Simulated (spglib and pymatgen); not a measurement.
## CoBr2 in P-3m1

Space group P-3m1 (No. 164); a = b = 3.743 Å, c = 6.413 Å, α = β = 90.00°, γ = 120.00°

| atom | site | symmetry | x | y | z |
|---|---|---|---|---|---|
| Co | 1a | -3m. | 0.0000 | 0.0000 | 0.0000 |
| Br | 2d | 3m. | 0.3333 | 0.6667 | 0.2220 |

### Question
What layers does a cut along (001) meet, and what is the surface unit cell?

### Answer
Surface mesh 3.743 Å × 3.743 Å, angle 120.0°, area 12.13 Å². The stacking repeats (up to a lateral shift) every 6.413 Å. Layers (atoms within 0.1 Å grouped), per mesh:

```tsv
layer	height (Å)	atoms	gap to next (Å)
1	0.00	Br	1.42
2	1.42	Co	1.42
3	2.85	Br	3.57
```

Structure: Materials Project mp-30033, relaxed with DFT. Worked out with spglib and pymatgen to 0.01 Å.
